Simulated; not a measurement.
ZnCu$_{2}$SnS$_{4}$:
Space group Pmn2₁ (No. 31); a = 7.607 Å, b = 6.615 Å, c = 6.304 Å, α = β = γ = 90.00°

```tsv
atom	site	symmetry	x	y	z
Zn	2a	m..	0.0000	0.1660	0.0012
Cu	4b	1	0.2507	0.3317	0.4965
Sn	2a	m..	0.5000	0.1639	0.0006
S	4b	1	0.2432	0.3446	0.1337
S	2a	m..	0.0000	0.8290	0.1134
S	2a	m..	0.0000	0.1823	0.6294
```

Relaxed at zero pressure with plane-wave PAW r²SCAN.

Problem. The volume is lowered by 3 % and shape and atoms relax at that volume. What pressure results, and how do the axes share the change?

Solution. 2.5 GPa; a -1.1 %, b -1.1 %, c -0.9 %; the energy rises by 4 meV/atom.

Problem. The gap sampled on the k-mesh is 0.39 eV before. And after?

Solution. 0.48 eV.

Problem. Give the new structure.

Solution. 
Space group Pmn2₁ (No. 31); a = 7.527 Å, b = 6.543 Å, c = 6.249 Å, α = β = γ = 90.00°

```json
[
 {"atom": "Zn", "site": "2a", "symmetry": "m..", "x": "0.0000", "y": "0.1662", "z": "0.0011"},
 {"atom": "Cu", "site": "4b", "symmetry": "1", "x": "0.2507", "y": "0.3315", "z": "0.4962"},
 {"atom": "Sn", "site": "2a", "symmetry": "m..", "x": "0.5000", "y": "0.1639", "z": "0.0005"},
 {"atom": "S", "site": "4b", "symmetry": "1", "x": "0.2425", "y": "0.3454", "z": "0.1342"},
 {"atom": "S", "site": "2a", "symmetry": "m..", "x": "0.0000", "y": "0.8290", "z": "0.1127"},
 {"atom": "S", "site": "2a", "symmetry": "m..", "x": "0.0000", "y": "0.1835", "z": "0.6300"}
]
```

The phase is kept; no other phase was compared at this pressure.

Space group Pmn2_1. The workflow started from a Materials Project entry (that database holds measured and hypothetical structures alike); the Crystallography Open Database copy checked does not list it. With Zn and Sn taken as one species the cell has the higher symmetry Pmc2_1, so it may be an ordered model of a mixed-site phase. It is not the phase usual at ambient conditions (space group No. 82). Symmetry was held in the r²SCAN relaxation; its stability against distortions is not shown here. No spin polarisation was allowed. Scalar-relativistic: spin–orbit coupling is off unless named, which matters more the heavier the elements.

Potentials: the later of the program's two PAW sets.
